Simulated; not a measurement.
InP:
```
InP
1.0
    0.00000     2.93934     2.93934
    2.93934     0.00000     2.93934
    2.93934     2.93934     0.00000
In P
1 1
Direct
  0.00000   0.00000   0.00000
  0.75000   0.75000   0.75000
```

Relaxed with PBEsol. Special points in fractions of this cell's reciprocal vectors: Γ (0.000, 0.000, 0.000); X (0.500, 0.000, 0.500); U (0.625, 0.250, 0.625); K (0.375, 0.375, 0.750); L (0.500, 0.500, 0.500); W (0.500, 0.250, 0.750).

Problem. List the band energies nearest the valence-band maximum at these points for plane-wave PAW PBEsol with spin–orbit coupling.

Solution. In eV from the valence-band maximum; about four levels below and three above (degenerate sets whole), none deeper than 8.9 eV; points with the same levels are listed once.

```json
[
 {"k": "Γ", "below": "0.00 0.00 0.00 0.00", "above": "0.54 0.54 3.67 3.67"},
 {"k": "X", "below": "-2.41 -2.41 -2.31 -2.31", "above": "1.62 1.62 2.14 2.14"},
 {"k": "U", "below": "-3.40 -3.31 -1.98 -1.97", "above": "2.22 2.22 4.26"},
 {"k": "L", "below": "-1.06 -1.06 -0.95 -0.95", "above": "1.35 1.35 4.61 4.61"},
 {"k": "W", "below": "-3.08 -3.00 -2.94 -2.89", "above": "4.16 4.16 4.26"}
]
```

Space group F-43m (zinc blende). The PBEsol relaxation kept the symmetry of its start.

Potentials: the earlier of the program's two PAW sets. The files were generated under PBE; for other functionals the program regenerates the frozen cores, and for LDA and PBEsol the local potential too.
